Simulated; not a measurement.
PtW:
```cif
data_Pt2W2
_chemical_formula_sum 'W2 Pt2'
_space_group_name_H-M_alt 'P 1'
_space_group_IT_number 1
_cell_length_a 5.41362
_cell_length_b 5.41362
_cell_length_c 4.32136
_cell_angle_alpha 90.000
_cell_angle_beta 90.000
_cell_angle_gamma 151.264
loop_
_space_group_symop_operation_xyz
  'x, y, z'
loop_
_atom_site_label
_atom_site_type_symbol
_atom_site_fract_x
_atom_site_fract_y
_atom_site_fract_z
_atom_site_occupancy
W1 W 0.66978 0.33022 0.25000 1
Pt1 Pt 0.92787 0.07213 0.25000 1
W2 W 0.33022 0.66978 0.75000 1
Pt2 Pt 0.07213 0.92787 0.75000 1
```

This is the PBEsol-relaxed structure.

Q: All from plane-wave PAW PBEsol, unless another level is named. Give the formation energy from the elements (no fitted shifts).

A: -0.20 eV/atom.

Q: And the density of states at the Fermi level?

A: 0.53 states/eV per atom (mean over ±0.08 eV).

Space group Cmcm. The start of the workflow was typed in or built on a structure type; neither database checked (COD, Materials Project) lists it. Its standing as an ambient phase is unchecked. The PBEsol relaxation kept the symmetry of its start; its stability against distortions is not shown here. No spin polarisation was allowed. The references are the lowest solids computed at this level, not always the standard phases. Scalar-relativistic: spin–orbit coupling is off unless named, which matters more the heavier the elements.

Potentials: the earlier of the program's two PAW sets. The files were generated under PBE; for other functionals the program regenerates the frozen cores, and for LDA and PBEsol the local potential too.
